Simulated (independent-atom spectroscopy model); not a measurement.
Mg₁₄ZrCd: ion backscattering

Material: Mg₁₄ZrCd, density 2.499 g/cm³ (from a DFT-relaxed cell). Calculated for a thin film: kinematic factor at the mean atomic weight, Rutherford cross section in the laboratory frame with L'Ecuyer screening, area = atoms × cross section. Energy loss, isotope splitting and nuclear resonances are left out, resolution is ideal, and atoms about as light as the ion give no peak.

Conditions: 1.5 MeV ⁴He ions, scattering angle 150°.

```tsv
energy (keV)	assignment	relative intensity	kinematic factor	cross section (b/sr)
806	Mg	84.4	0.5376	0.363
1273	Zr	69.5	0.8489	4.18
1313	Cd	100.0	0.8755	6.01
```

Q: How do the shares of the listed intensity compare with the atomic fractions?

A: Cd: 39.4 % of the intensity, 6.2 % of the atoms; Mg: 33.2 % of the intensity, 87.5 % of the atoms; Zr: 27.4 % of the intensity, 6.2 % of the atoms. The Rutherford cross section grows roughly as Z².
